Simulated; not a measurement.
**Computed properties of CoSn₃**

CoSn3:
```
CoSn3
1.0
    8.47673    -3.11938     0.00000
    8.47673     3.11938     0.00000
    0.00000     0.00000     6.24083
Co Sn
4 12
Direct
  0.42006   0.42006   0.00000
  0.57994   0.57994   0.00000
  0.07994   0.07994   0.50000
  0.92006   0.92006   0.50000
  0.83679   0.16321   0.16255
  0.16321   0.83679   0.83745
  0.66321   0.33679   0.66255
  0.33679   0.66321   0.33745
  0.02496   0.64530   0.19133
  0.97504   0.35470   0.80867
  0.47504   0.85470   0.69133
  0.52496   0.14530   0.30867
  0.64530   0.02496   0.80867
  0.35470   0.97504   0.19133
  0.85470   0.47504   0.30867
  0.14530   0.52496   0.69133
```

Space group Cmce (No. 64); conventional cell a = 16.9535 Å, b = 6.2388 Å, c = 6.2408 Å, α = β = γ = 90.00°.

Method: r²SCAN (plane waves, PAW). The cell and atoms are relaxed at this level. Other levels are named where they apply.

**Cell and energy**

* **Volume per atom**: 20.63 Å³
* **Density**: 8.35 g/cm³
* **Formation energy from the elements (no fitted shifts)**: 0.098 eV/atom

**Electronic structure**

* **Electronic character**: metallic (no gap)
* **Density of states at the Fermi level**: 0.33 states/eV per atom (mean over ±0.08 eV)
* **Gap with spin–orbit coupling**: none (metallic)

**Mechanics**

- Bulk modulus (Birch–Murnaghan fit): 69.7 GPa
- Pressure derivative B′: 8.9

**Charges**

- Bader charges = Co -0.44, Sn +0.12 to +0.21 e

The workflow started from a Materials Project entry (that database holds measured and hypothetical structures alike); the Crystallography Open Database copy checked does not list it. Its standing as an ambient phase is unchecked. The cell was relaxed with r²SCAN under the symmetry of its start; its stability against distortions is not shown here. No spin polarisation was allowed. Axis ratios of metals converge slowly with the k-mesh, so a and c are less sure than the volume. The references are the lowest solids computed at this level, not always the standard phases. Spin–orbit coupling is left out wherever it is not named.

Potentials: the later of the program's two PAW sets.
